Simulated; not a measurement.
In r²SCAN+D4 (plane waves, PAW), SnSe in the orthorhombic phase (Cmcm; Sn on 4c, Se on 4c) relaxes to a = 3.874 Å, b = 11.582 Å, c = 6.049 Å. Against the elements it lies at -0.36 eV/atom, with no fitted shifts.

The Kohn–Sham gap is 0.55 eV (indirect). HSE06 on the same cell gives 0.88 eV. Gap from r²SCAN+D4 with spin–orbit coupling: 0.54 eV. The electron mass is 0.32, 0.32, 0.98 mₑ (principal values). The hole mass is 0.32, 0.98, 1.1 mₑ (principal values).

An equation-of-state fit gives a bulk modulus of 16.1 GPa. Without the LO–TO term the highest mode at Γ lies at 203 cm⁻¹. Bader charges are Sn +0.88, Se -0.88 e.

This is a known high-temperature phase of the composition, computed here at zero pressure and temperature. Symmetry was held in the r²SCAN+D4 relaxation. At this level the phase is dynamically unstable (imaginary phonons). The references are the lowest solids computed at this level, not always the standard phases. Scalar-relativistic: spin–orbit coupling is off unless named, which matters more the heavier the elements.

Potentials: the later of the program's two PAW sets.
